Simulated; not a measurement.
Candidates compared on computed values. Gaps differ from one level of theory to the next, and quantities that depend exponentially on the gap inherit the difference many times over.

Si is included as a familiar case. T = 400 K, k_BT = 0.03447 eV. HSE06 is the comparison here, not the truth.

Levels of theory: the r²SCAN gap: r²SCAN, on the r²SCAN cell; the HSE06 gap: HSE06, on the r²SCAN cell. The D4 dispersion term is added in values of the rows CaI2 (CdI2 type).

Runs started from generated or typed cells of the structure named: Si. Not checked to be the ambient phase: CaClF (P4/nmm, tP6); CaI2 (CdI2 type); CsZn4P3 (P4/mmm, tP8). Spin–orbit coupling is left out unless named; in separate runs it moves the gap by CaI2 (CdI2 type) −0.28 eV (r²SCAN); it moves the gap of CsZn4P3 (P4/mmm, tP8) by under 0.05 eV.

Working rules: opening = HSE06 − r²SCAN; ratio = HSE06/r²SCAN; n_i ∝ exp(−E_g/2k_BT), so decades = opening/(2k_BT ln 10); edge shift = 1239.8 nm × (1/first gap − 1/last gap).

```
crystal                       r²SCAN gap (eV)  HSE06 gap (eV)
----------------------------  ---------------  --------------
Si (diamond type), reference             0.77            1.14
CaClF (P4/nmm, tP6)                      6.28            7.29
CaI2 (CdI2 type)                         4.02            4.63
CsZn4P3 (P4/mmm, tP8)                    0.39            0.90
```

### Question
Which rows meet all of these limits: ratio below 1.3, the HSE06 gap above 2.9 eV? Of those, which has the largest gap opening?

### Answer
The worked columns:

| crystal | opening (eV) | ratio | fall in n_i (decades) | edge shift (nm) |
|---|---|---|---|---|
| Si (diamond type), reference | 0.370 | 1.48 | 2.3 | 523 |
| CaClF (P4/nmm, tP6) | 1.010 | 1.16 | 6.4 | 27.4 |
| CaI2 (CdI2 type) | 0.610 | 1.15 | 3.8 | 40.6 |
| CsZn4P3 (P4/mmm, tP8) | 0.510 | 2.31 | 3.2 | 1800 |

Si fails on ratio (1.48) and the HSE06 gap (1.14); CsZn4P3 (P4/mmm, tP8) fails on ratio (2.31) and the HSE06 gap (0.90). Left: CaClF (P4/nmm, tP6) (1.010 ± 0.099), CaI2 (CdI2 type) (0.610 ± 0.099). CaClF (P4/nmm, tP6) leads; the reference has 0.370. The ± follows from allowances picked for this note (r²SCAN gap 0.07 eV, HSE06 gap 0.07 eV), carried to first order and added in quadrature; rows tie if closer than their two ± added in quadrature.

Arithmetic for CaClF (P4/nmm, tP6):

gap opening: 7.29 − 6.28 = 1.010 eV; ratio: 7.29/6.28 = 1.16; fall in n_i: 1.010/(2 × 0.03447 × 2.3026) = 6.4 decades; edge shift: 1239.8/6.28 − 1239.8/7.29 = 27.4 nm.

All gaps of a row belong to one cell; the dearer levels use coarser meshes. Where several phases of a formula are at hand, those over 0.1 eV/atom above the lowest were not drawn (by r²SCAN where it compared them, else by the largest value; a layered or molecular lowest phase counts only with a dispersion term); other phases could lie lower still. Crystals of Pb, Bi, Tl or Hg, those whose gap spin–orbit coupling moves by over 0.3 eV, and those of Te, I or Sb with no such test at hand were not drawn. Values belong to the structures named, which need not be the stable ones; other polymorphs differ. The rows are a sample and no shortlist: familiar crystals first, some related and some not, whatever their agreement with measurement; tables with many equal figures were not kept. Limits of the draw: first gap over 0.2 eV; no magnets, V to Ni, Ru, Rh, Os or Ir; no unfamiliar magnets, and cubic perovskites only if shown or known to be stable. As a rule kept out of such tables: 4f compounds, open-shell compounds run without a Hubbard term, cells found unstable in the tests at hand, cells close to a higher symmetry, and runs set to a pressure or over 12 % in volume from the crystal's fullest run.
